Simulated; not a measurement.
YOF:
```xyz
6
Lattice="1.9098 1.1026 6.3699 -1.9098 1.1026 6.3699 0.0000 -2.2053 6.3699" Properties=species:S:1:pos:R:3 pbc="T T T"
Y      0.0000     0.0000    14.1570
Y      0.0000     0.0000     4.9527
O      0.0000     0.0000    11.8824
O      0.0000     0.0000     7.2274
F      0.0000     0.0000     2.4827
F      0.0000     0.0000    16.6271
```

Relaxed with PBE. Special points in fractions of this cell's reciprocal vectors: Γ (0.000, 0.000, 0.000); T (0.500, 0.500, 0.500); H2 (0.813, 0.187, 0.500); H0 (0.500, -0.187, 0.187); L (0.500, 0.000, 0.000); S0 (0.343, -0.343, 0.000); S2 (0.657, 0.000, 0.343); F (0.500, 0.000, 0.500).

### Question
List the band energies nearest the valence-band maximum at these points for PBE in a plane-wave PAW code.

### Answer
In eV from the valence-band maximum; about four levels below and three above (degenerate sets whole), none deeper than 8.9 eV; points with the same levels are listed once.

```csv
k,below,above
Γ,-1.47 -1.47 -0.93 -0.93 -0.14,5.51 6.18 6.18
T,-1.37 -1.37 -1.09 -1.09 -0.49,6.18 6.18 6.20
H2,-1.30 -0.66 -0.60 -0.01,5.00 6.59 6.84
L,-1.25 -0.71 -0.32 -0.32,5.68 6.30 6.64
S0,-1.30 -0.64 -0.61 0.00,4.99 6.67 6.73
F,-1.39 -0.50 -0.41 -0.31,5.48 6.54 6.72
```

Space group R-3m. The first step of the workflow began from a Materials Project structure, measured or hypothetical; the Crystallography Open Database files this formula in space group No. 166, but the cells were not matched. Whether it is the stable phase at ambient conditions was not checked. The cell was relaxed with PBE under the symmetry of its start; its stability against distortions is not shown here. The run is not spin-polarised. Spin–orbit coupling is left out wherever it is not named.

Potentials: the earlier of the program's two PAW sets.
